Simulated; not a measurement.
The pitch of a micro-beam scales with √(E/ρ), and the ratio of shear to bulk modulus hints at brittleness.

The reference row is TiN. A doubly clamped beam 5 μm long and 200 nm thick, first flexural mode, no residual stress.

Computed with a plane-wave PAW program. K, G: r²SCAN, elastic tensor, Hill average; density, volume per atom: r²SCAN, relaxed cell.

Model phases, started by placing the elements on a structure type or from a typed cell, with no claim that they are known: 6H-GaN. Runs started from generated or typed cells of the structure named: TiN. Over 15 meV/atom above the lowest phase of their formula at hand: polar orthorhombic HfO2 (21 meV/atom, r²SCAN). Spin–orbit coupling is left out unless named.

```tsv
crystal	K (GPa)	G (GPa)	density (g/cm³)	V (Å³/atom)
β-Si3N4	255	131	3.20	10.40
6H-GaN	197	113	6.11	11.37
polar orthorhombic HfO2 (Pca2₁)	223	119	10.47	11.13
TiN (rock salt), reference	296	202	5.42	9.48
```

Definitions used: Pugh ratio k = G/K (over about 0.57 points to brittle, under it to ductile behaviour); E = 9KG/(3K + G); bar speed = √(E/ρ); f = 1.028 √(E/ρ) t/L², in MHz for km/s, nm and μm.

### Question
Work out G/K, E, bar speed and beam frequency for β-Si3N4.

### Answer

1. k = 131/255 = 0.51
2. E = 9 × 255 × 131/(3 × 255 + 131) = 335.5 GPa
3. bar speed: √(335.5/3.20) = 10.24 km/s
4. f = 1.028 × 10.24 × 200/5² = 84.2 MHz

### Question
Put the candidates in order of beam frequency, highest first.

### Answer
The same steps for every row:

```
crystal                          k = G/K  E (GPa)  bar speed (km/s)  beam frequency (MHz)
-------------------------------  -------  -------  ----------------  --------------------
β-Si3N4                             0.51    335.5             10.24                  84.2
6H-GaN                              0.57    284.6              6.82                  56.1
polar orthorhombic HfO2 (Pca2₁)     0.53    303.1              5.38                  44.2
TiN (rock salt), reference          0.68    493.7              9.54                  78.5
```

By beam frequency (highest first): β-Si3N4 (84.2 ± 1.9), TiN (78.5 ± 1.7), 6H-GaN (56.1 ± 1.2), polar orthorhombic HfO2 (44.2 ± 0.98). The ± follows from allowances picked for this note (K 5 %, G 5 %, density 1 %), carried to first order and added in quadrature; ≈ joins neighbours closer than their two ± added in quadrature. 1 of the 3 others clearly beat the reference on this figure.

Polycrystal averages of solids that hold B, C, N, O or Si, with a universal anisotropy index under 0.8. Film stress and anchors shift real frequencies, and Pugh's ratio is a rule of thumb. Where several phases of a formula are at hand, those over 0.1 eV/atom above the lowest were not drawn (by r²SCAN where it compared them, else by the largest value; a layered or molecular lowest phase counts only with a dispersion term); other phases could lie lower still. Rows were sampled with a lean to familiar crystals, related or not, whatever their agreement with measurement; tables with many equal figures were not kept. Limits of the draw: G over 60 GPa and over half of K, three elements at most and B, C, N, O or Si among them, no carbonates, anisotropy index under 0.8; for moduli and speeds, an anisotropy index under 2.5, no layered crystals; no unfamiliar magnets, and cubic perovskites only if shown or known to be stable. As a rule kept out of such tables: 4f compounds, open-shell compounds run without a Hubbard term, cells found unstable in the tests at hand, cells close to a higher symmetry, and runs set to a pressure or over 12 % in volume from the crystal's fullest run.
